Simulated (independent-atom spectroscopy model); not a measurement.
**Lu₃Mg₂VS₈: calculated X-ray and electron spectroscopy data**

Density 4.62 g/cm³ (from a DFT-relaxed cell); formula mass 881 g/mol; mass fractions Lu 59.6 %, Mg 5.5 %, V 5.8 %, S 29.1 %.

**Photoelectron survey.** Simulated survey. Each area is atoms × Dirac-Hartree-Slater cross section × dipole angular factor (unpolarised light) × TPP-2M mean free path, with flat transmission and tabulated elemental binding energies, so there are no chemical shifts. The TPP-2M gap parameter is set to 0, which shortens the paths if the solid is an insulator. At this photon energy non-dipole terms are ignored and TPP-2M is extrapolated. Listed are full shells bound by more than 14 eV, with kinetic energy above 150 eV and area above 1 % of the strongest (a doublet is listed only if both partners pass the cuts on binding and kinetic energy, and then whole if its stronger partner passes 1 %); Auger lines and the 2s levels of N, O and F are left out, and shallow levels are bands in real solids.

Conditions: photon energy 2984.3 eV, 45° between source and analyser.

```
binding energy (eV)  assignment  relative intensity
               26.7    Lu 5p3/2                 2.7
               33.6    Lu 5p1/2                 1.5
               57.3       Lu 5s                 1.4
              162.5     S 2p3/2                 4.9
              163.6     S 2p1/2                 2.5
              196.3    Lu 4d5/2                25.7
              206.1    Lu 4d3/2                18.3
              230.9        S 2s                10.3
              359.2    Lu 4p3/2                19.3
              412.4    Lu 4p1/2                 9.5
              506.8       Lu 4s                 7.2
              512.1     V 2p3/2                 3.6
              519.8     V 2p1/2                 1.9
              626.7        V 2s                 3.5
             1303.0       Mg 1s                11.2
             1589.0    Lu 3d5/2               100.0
             1639.0    Lu 3d3/2                69.4
             2024.0    Lu 3p3/2                38.8
             2264.0    Lu 3p1/2                14.3
             2472.0        S 1s                47.8
             2491.0       Lu 3s                 6.8
```

**X-ray optical constants.** Computed refractive index n = 1 − δ + iβ (Henke tables, independent atoms, no near-edge structure). The attenuation length counts photoabsorption alone, and no critical angle is given where β exceeds 0.3 δ.

```
hν (eV)          δ          β  attenuation length (μm)  critical angle (°)
   74.2  3.330e-02  2.190e-02                   0.0607                   –
  91.84  2.192e-02  1.523e-02                   0.0706                   –
    178  5.999e-03  1.027e-02                   0.0540                   –
  183.3  6.278e-03  9.698e-03                   0.0555                   –
    222  6.131e-03  6.719e-03                   0.0661                   –
   1750  2.006e-04  8.823e-05                    0.639                   –
 2293.2  1.278e-04  4.208e-05                     1.02                   –
 6403.8  1.998e-05  1.698e-06                     9.07               0.362
 6930.3  1.701e-05  1.276e-06                     11.2               0.334
 8047.8  1.246e-05  7.408e-07                     16.5               0.286
```

The total electron density is 1.23 per Å³.
